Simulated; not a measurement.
# CoMo, first-principles data

CoMo:
```
CoMo
1.0
    0.00000     2.41005     2.41005
    2.41005     0.00000     2.41005
    2.41005     2.41005     0.00000
Co Mo
1 1
Direct
  0.00000   0.00000   0.00000
  0.50000   0.50000   0.50000
```
The run is spin-polarised; directions of the spins, atom by atom: 0 0.

Space group Fm-3m (No. 225), rock salt; conventional cell a = 4.8201 Å, b = 4.8201 Å, c = 4.8201 Å, α = 90.00°, β = 90.00°, γ = 90.00°.

Method: plane-wave PAW r²SCAN. Structure relaxed to zero pressure with the same functional. Other levels are named where they apply.

Cell and energy:

Volume per atom: 14.00 Å³
Density: 9.19 g/cm³
Formation energy from the elements (no fitted shifts): 0.95 eV/atom

Electronic structure:

* **Electronic character**: metallic (no gap)
* **Density of states at the Fermi level**: 1.2 states/eV per atom (mean over ±0.08 eV)

Magnetism:

- Magnetic order = ferromagnetic
- Net moment = 0.17 μB per atom

Mechanics:

Bulk modulus (Birch–Murnaghan fit): 225 GPa
Pressure derivative B′: 4.5
Elastic constants (relaxed ions, GPa): C11 = 311, C12 = 185, C44 = -19.4
Mechanical stability: unstable (C has a negative eigenvalue)

Charges:

Bader charges: Co -0.66, Mo +0.66 e

The start of the workflow was typed in or built on a structure type; neither database checked (COD, Materials Project) lists it. Its standing as an ambient phase is unchecked. Symmetry was held in the r²SCAN relaxation. Spin order of the final state: ferromagnetic, the only order run, not a proven ground state. Its formation energy is positive at this level, so the cell may be metastable or incomplete. Other orbital occupations within this spin state were not tried. For itinerant 3d metals, meta-GGAs of the SCAN family and hybrids are commonly reported to give too large moments. As this level gives no gap, shear constants depend on the k-mesh and smearing (Fermi–Dirac, 0.1 eV here). The references are the lowest solids computed at this level, not always the standard phases. Spin–orbit coupling is left out wherever it is not named.

Potentials: the earlier of the program's two PAW sets. The files were generated under PBE; for other functionals the program regenerates the frozen cores, and for LDA and PBEsol the local potential too.
